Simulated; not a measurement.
KNbO$_{3}$ (cubic perovskite, Pm-3m) under volume change, PBE in a plane-wave PAW code, scaled uniformly.

| V (Å³/atom) | E − E(relaxed) (meV/atom) | P (GPa) |
|---|---|---|
| 11.881 | 68.8 | 20.46 |
| 12.272 | 28.9 | 12.48 |
| 12.664 | 6.8 | 5.72 |
| 13.056 | 0.0 | -0.01 |
| 13.447 | 6.1 | -4.86 |
| 13.839 | 23.2 | -8.98 |
| 14.231 | 49.5 | -12.45 |

Task: What does a third-order Birch–Murnaghan fit give for V₀, B₀ and B′?

Result: V₀ = 13.06 Å³/atom, B₀ = 175 GPa, B′ = 4.5.

This is a known high-temperature phase of the composition, computed here at zero pressure and temperature. Symmetry was held in the PBE relaxation. At this level the phase is dynamically unstable (imaginary phonons). The run is not spin-polarised.

Potentials: the later of the program's two PAW sets.
